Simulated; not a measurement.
YN:
Space group Fm-3m (No. 225); a = b = c = 4.9061 Å, α = β = γ = 90.00°

```
atom  site  symmetry       x       y       z
----  ----  --------  ------  ------  ------
Y       4b      m-3m  0.5000  0.5000  0.5000
N       4a      m-3m  0.0000  0.0000  0.0000
```
(The calculation used a cell of 2 atoms; values per cell refer to that cell.)

Relaxed with PBE.

Q: Give the optical modes at the zone centre with their infrared activity from DFPT, PBE (plane waves, PAW).

A: Transverse frequencies, without the LO–TO term; a row sums one degenerate level.

| ω (cm⁻¹) | degeneracy | IR ((D/Å)²/amu) | activity | symmetry |
|---|---|---|---|---|
| 159 | 3 | 118.16 | IR | T1u |

Q: How high does the top mode go among those that the LO–TO term moves?

A: 499 cm⁻¹ for q along x.

The cell was relaxed with PBE under the symmetry of its start; phonons on a q-mesh show no instability. The run is not spin-polarised.

Potentials: the later of the program's two PAW sets.
